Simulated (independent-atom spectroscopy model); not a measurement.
Simulated survey. Each area is atoms × Dirac-Hartree-Slater cross section × dipole angular factor (unpolarised light) × TPP-2M mean free path, with flat transmission and tabulated elemental binding energies, so there are no chemical shifts. The TPP-2M gap parameter is set to 0, which shortens the paths if the solid is an insulator. Listed are full shells bound by more than 14 eV, with kinetic energy above 150 eV and area above 1 % of the strongest (a doublet is listed only if both partners pass the cuts on binding and kinetic energy, and then whole if its stronger partner passes 1 %); Auger lines and the 2s levels of N, O and F are left out, and shallow levels are bands in real solids. Conditions: photon energy 1486.7 eV, 54.7° between source and analyser; density 7.621 g/cm³.

Question: Every element of the compound shows at least one peak. Which elements are present, and in what ratio?

```
binding energy (eV)  relative intensity
               16.8                 1.8
               19.3                0.91
               23.9                14.5
               24.9                10.1
               66.2                 3.7
               68.0                 1.9
               83.6                23.6
              102.5                14.4
              105.3                10.0
              110.8                 2.2
              137.1                 6.9
              196.0                10.3
              205.8                 5.0
              274.7                 4.0
              484.9               100.0
              493.2                68.7
              714.6                53.8
              756.5                25.2
              836.0                59.0
              852.7                19.9
              853.0                40.1
              870.0                10.1
              884.7                15.9
             1008.6                 6.0
             1128.0                17.7
             1209.0                 6.8
```

In this model the signal per atom, relative to the largest, is 1.00 for the peak at 836.0, 0.726 for the peak at 484.9, 0.506 for the peak at 852.7.

Answer: La₃Ni₂Sn₇. Assignments: 16.8 La 5p3/2, 19.3 La 5p1/2, 23.9 Sn 4d5/2, 24.9 Sn 4d3/2, 66.2 Ni 3p3/2, 68.0 Ni 3p1/2, 83.6 Sn 4p, 102.5 La 4d5/2, 105.3 La 4d3/2, 110.8 Ni 3s, 137.1 Sn 4s, 196.0 La 4p3/2, 205.8 La 4p1/2, 274.7 La 4s, 484.9 Sn 3d5/2, 493.2 Sn 3d3/2, 714.6 Sn 3p3/2, 756.5 Sn 3p1/2, 836.0 La 3d5/2, 852.7 Ni 2p3/2, 853.0 La 3d3/2, 870.0 Ni 2p1/2, 884.7 Sn 3s, 1008.6 Ni 2s, 1128.0 La 3p3/2, 1209.0 La 3p1/2. Intensity over signal per atom gives La 59.0/1.00 ≈ 59, Sn 100.0/0.726 ≈ 140, Ni 19.9/0.506 ≈ 39, in the ratio 3 : 7 : 2.
